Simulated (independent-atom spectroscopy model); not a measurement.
Simulated: angle-resolved photoelectron peak ratio of a uniform film on a substrate, with effective attenuation lengths from TPP-2M inelastic mean free paths (nominal band gaps) corrected for elastic scattering by the single-scattering albedo, Dirac-Hartree-Slater cross sections, magic-angle geometry in the dipole approximation. Angles are from the surface normal. Film ZrO₂ (5.06 g/cm³) on Si (2.33 g/cm³), photon energy 5414.7 eV, peaks Zr 2p3/2 (film) and Si 1s (substrate).

Attenuation lengths: 4.66 nm for the film peak in the film, 5.15 nm for the substrate peak in the film and 6.42 nm in the substrate.

Task: The model is R = R∞·[1 − exp(−d/(L_f cos θ))]/exp(−d/(L_s cos θ)), with L_f and L_s the lengths of the film and substrate peaks in the film, and R∞ = 0.9516 the ratio of the two bulk signals. How thick is the film?

| emission angle (°) | film/substrate ratio |
| --- | --- |
| 0 | 0.201 |
| 10 | 0.205 |
| 20 | 0.215 |
| 30 | 0.235 |
| 40 | 0.269 |
| 45 | 0.295 |
| 50 | 0.328 |
| 55 | 0.373 |

Result: d = 0.91 nm. At normal emission 1 − exp(−d/L_f) = 0.177 and exp(−d/L_s) = 0.838, which gives R ≈ 0.201.
